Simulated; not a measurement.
Problem. ZnGeN₂ in space group Pna2_1 (No. 33; Zn on 4a, Ge on 4a, N on 4a, N on 4a) is relaxed with plane-wave PAW r²SCAN. What lattice parameters of the conventional cell result?

Solution. a = 5.447 Å, b = 6.425 Å, c = 5.188 Å.

Problem. Give the free coordinates with the occupied sites.

Solution. In one choice of origin and axes:

```csv
atom,site,symmetry,x,y,z
Zn,4a,1,0.4164,0.1246,0.4994
Ge,4a,1,0.0767,0.1254,0.0003
N,4a,1,0.0979,0.6403,0.3924
N,4a,1,0.0661,0.1100,0.3589
```

Problem. Is it a metal or does it have a gap at this level?

Solution. A gap of 2.29 eV, direct.

Symmetry was held in the r²SCAN relaxation. Scalar-relativistic: spin–orbit coupling is off unless named, which matters more the heavier the elements.

Potentials: the earlier of the program's two PAW sets.
